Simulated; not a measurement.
BaTi2Te2O in space group P4/mmm (No. 123; Ba on 1a, Ti on 2e, Te on 2h, O on 1b), the unnamed program at the PBE level (PAW), all energies at zero smearing, with the estimated change up to a 700 eV cutoff added, with one set of potentials and settings (totals compare only within such a set). Cell of 6 atoms (1 Ba, 2 Ti, 2 Te, 1 O): -25483.275 eV.

| element | reference phase | E (eV/atom) |
|---|---|---|
| Ba | Im-3m, 1 atoms in the cell | -5949.7005 |
| Ti | P6/mmm, 3 atoms in the cell | -2499.6763 |
| Te | P3_221, 3 atoms in the cell | -6980.0553 |
| O | C2/m, 4 atoms in the cell, spin-polarised | -565.0042 |

Formation energy per atom, worked out: (-25483.275 − 1×(-5949.7005) − 2×(-2499.6763) − 2×(-6980.0553) − 1×(-565.0042))/6 = -1.518 eV/atom (-146 kJ per mol of atoms), at 0 K, without zero-point energy or fitted corrections.

The start of the workflow was typed in or built on a structure type; neither database checked (COD, Materials Project) lists it. Its standing as an ambient phase is unchecked. Symmetry was held in the PBE relaxation; its stability against distortions is not shown here. The workflow began spin-polarised and lost its moments. The references are the lowest solids computed at this level, not always the standard phases (solids in place of the gases). Spin–orbit coupling is left out wherever it is not named.

Potentials: the earlier of the program's two PAW sets.
